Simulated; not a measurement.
# Field gradients of Li3InO3 from run to run

Cell of run 1: a computed structure from the Materials Project (it need not be an observed phase), taken as it stands.

Space group P-31c (No. 163); a = 5.6136, c = 10.2618 Å, γ = 120.00°.

| site | Wyckoff | site symmetry | x | y | z |
| --- | --- | --- | --- | --- | --- |
| Li | 12i | 1 | 0.6288 | 0.9472 | 0.9305 |
| In13 | 2c | 3.2 | 0.6667 | 0.3333 | 0.7500 |
| In15 | 2a | 3.2 | 0.0000 | 0.0000 | 0.7500 |
| O | 12i | 1 | 0.7022 | 0.0398 | 0.6219 |

One atom of each set is listed.

Relaxed positions (PBE, cell held):

Li (0.6288, 0.9466, 0.9300)
In13 (0.6667, 0.3333, 0.7500)
In15 (0.0000, 0.0000, 0.7500)
O (0.7007, 0.0387, 0.6212)

All runs are DFT with the program (plane waves and PAW, scalar-relativistic unless spin–orbit coupling is named, Γ-centred meshes, Fermi–Dirac smearing where given) in this cell.

Run 1: PBE, atoms as given; 420 eV, 4×4×2 k-points, smearing 0.02 eV.
Run 2: PBE, atoms relaxed; 420 eV, 4×4×2 k-points, smearing 0.02 eV.
Run 3: r2SCAN, at the relaxed atoms; 500 eV, 4×4×2 k-points, smearing 0.02 eV.

```json
{"run": "1", "Li V_zz (η)": "0.12 (0.75)", "In13 V_zz (η)": "-1.80 (0.00)", "In15 V_zz (η)": "-1.55 (0.00)", "O V_zz (η)": "-4.45 (0.43)"}
{"run": "2", "Li V_zz (η)": "?", "In13 V_zz (η)": "?", "In15 V_zz (η)": "?", "O V_zz (η)": "?"}
{"run": "3", "Li V_zz (η)": "0.13 (0.71)", "In13 V_zz (η)": "-2.00 (0.00)", "In15 V_zz (η)": "-1.63 (0.00)", "O V_zz (η)": "-4.28 (0.46)"}
```

V_zz in 10²¹ V/m².

Q: Estimate the row of run 2.

A: Li: 0.13 (0.74); In13: -1.90 (0.00); In15: -1.59 (0.00); O: -4.52 (0.43). It lies nearest to run 1, from whose tensors on these sites it differs by 0.10 at most (largest principal value of the difference, on In13). Taken one at a time, the functional (r2SCAN with its higher cutoff) moves the tensors on these sites by up to 0.24 (largest principal value of the change, on O), the positions of the atoms (as given or relaxed) by 0.10 (In13).

Without spin–orbit coupling (the program notes it for In) the gradients can shift by some per cent, and by up to a factor of two, as the program warns. With these PAW files V_zz is typically within 2 to 3 % of all-electron values, but misses above 10 % occur on Li. In run 3 the atoms aren't at the calculated equilibrium (largest force 0.25 eV/Å).

Cost: 3 timed runs behind this (inputs of 28 atoms) needed 34 to 56 s of wall time each, on one thread of Arm Neoverse V1. Launch command: `dft run input.yaml --threads 1 --pin off --max-ram 2560MiB --backend cpu --events-out ev --progress --plain --runs-dir out`. The hosts were shared, and the program was a development build.
